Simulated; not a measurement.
The relaxed structure here is a generated cell of Sn: the first start was made by placing the elements on the sites of a structure type, and the end was not matched to a known phase here, so it may be hypothetical. Known forms of Sn include space group No. 141, 227.

One stationary structure of Sn. Space group Pm-3m (No. 221), simple cubic type. These are PBE (plane waves to 420 eV, PAW, scalar-relativistic) values and carry that method's errors.

```cif
data_Sn
_chemical_formula_sum 'Sn1'
_space_group_name_H-M_alt 'P 1'
_space_group_IT_number 1
_cell_length_a 3.08775
_cell_length_b 3.08775
_cell_length_c 3.08775
_cell_angle_alpha 90.000
_cell_angle_beta 90.000
_cell_angle_gamma 90.000
loop_
_space_group_symop_operation_xyz
  'x, y, z'
loop_
_atom_site_label
_atom_site_type_symbol
_atom_site_fract_x
_atom_site_fract_y
_atom_site_fract_z
_atom_site_occupancy
Sn1 Sn 0.00000 0.00000 0.00000 1
```

- Volume per atom = 29.44 Å³
- Band gap = no gap (metallic)
- Density of states at the Fermi level = about 0.82 states/eV/atom (0.05 eV Fermi–Dirac broadening, 15×15×15 k-mesh)
- Shortest distances = Sn–Sn 3.09 Å
- k-mesh = 15×15×15

No spin polarisation in the result.

The run could not lower the symmetry of its start; a shaken copy of this end point relaxes with PBE to P6/mmm (No. 191), 0.04 eV/atom lower.
